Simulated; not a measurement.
A starting guess for C:

```
CELL_PARAMETERS angstrom
     -2.16592     2.16592     1.24346
      2.16592    -2.16592     1.24346
      2.16592     2.16592    -1.24346
ATOMIC_POSITIONS crystal
  C  0.17916 0.17916 0.35832
  C  0.82084 0.17916 0.00000
  C  0.17916 0.82084 0.00000
  C  0.82084 0.82084 0.64168
```

### Question
What pressure and largest force component does the unnamed program at the PBEsol level (PAW) find here?

### Answer
7.3 GPa and 0.43 eV/Å.

### Question
Cell and atoms are relaxed under the start's symmetry. What changes?

### Answer
The volume grows by 1.6 % and the energy changes by -4 meV/atom; space group I4/mmm. Structure at the end of this first relaxation, on an 11×11×11 k-mesh:
```
CELL_PARAMETERS angstrom
     -2.17820     2.17820     1.24946
      2.17820    -2.17820     1.24946
      2.17820     2.17820    -1.24946
ATOMIC_POSITIONS crystal
  C  0.18031 0.18031 0.36062
  C  0.81969 0.18031 0.00000
  C  0.18031 0.81969 0.00000
  C  0.81969 0.81969 0.63938
```

The start of the workflow was typed in or built on a structure type; the Crystallography Open Database copy checked does not list it. It is not the phase usual at ambient conditions (space group No. 194, 227). Symmetry was held in the PBEsol relaxation; its stability against distortions is not shown here.

Potentials: the later of the program's two PAW sets.
